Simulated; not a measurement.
Se:
```
CELL_PARAMETERS angstrom
      3.70116     0.00000     0.00000
      0.00000     4.90678     0.00000
      0.00000     0.00000    30.00000
ATOMIC_POSITIONS crystal
  Se 0.00000 0.00000 0.50000
  Se 0.50000 0.34170 0.52923
  Se 0.50000 0.65830 0.47077
```
Free-standing layer in the xy plane with vacuum along z and no interaction between images.

Relaxed with r²SCAN+D4. Special points in fractions of this cell's reciprocal vectors: Γ (0.000, 0.000, 0.000); X (0.500, 0.000, 0.000); S (0.500, 0.500, 0.000); Y (0.000, 0.500, 0.000).

Q: List the band energies nearest the valence-band maximum at these points for plane-wave PAW r²SCAN+D4.

A: In eV from the valence-band maximum; about four levels below and three above (degenerate sets whole), none deeper than 8.9 eV; points with the same levels are listed once.

```json
[
 {"k": "Γ", "below": "-3.79 -1.94 -0.46 0.00", "above": "1.70 1.78 3.02"},
 {"k": "X", "below": "-3.01 -2.85 -2.63 -1.45", "above": "2.30 2.83 3.66"},
 {"k": "S", "below": "-4.12 -1.56 -0.84 -0.43", "above": "2.30 2.31 3.14"},
 {"k": "Y", "below": "-2.64 -2.16 -1.97 -0.88", "above": "2.01 2.04 2.89"}
]
```

Space group P2/m (β-tellurene-type). The layer was typed in or built on a layer type; whether it exists free-standing was not checked. Symmetry was held in the r²SCAN+D4 relaxation; whether a distortion lowers the energy is not shown. Scalar-relativistic: spin–orbit coupling is off unless named, which matters more the heavier the elements.

Potentials: the later of the program's two PAW sets.
